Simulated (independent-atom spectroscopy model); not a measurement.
**K₅BrCl₄: electron backscattering and penetration**

Material: K₅BrCl₄, density 2.056 g/cm³ (from a DFT-relaxed cell). Monte Carlo simulation with 6000 electron tracks, free-atom Dirac elastic cross sections and the Joy-Luo stopping power; no straggling, secondaries or channelling.

Beam tilt 70° from the normal.

```csv
beam (keV),backscatter coefficient,mean exit energy / beam energy,depth holding 99 % of tracks (nm),median deposition depth (nm),radius holding 90 % of exits (nm)
3,0.53,0.77,160,37,110
7,0.53,0.79,640,160,430
20,0.54,0.80,3700,970,2500
```

Run: 1.3 s of CPU time on 1 thread of Intel(R) Xeon(R) Processor @ 2.60GHz (shared host), peak memory 0.87 GiB.
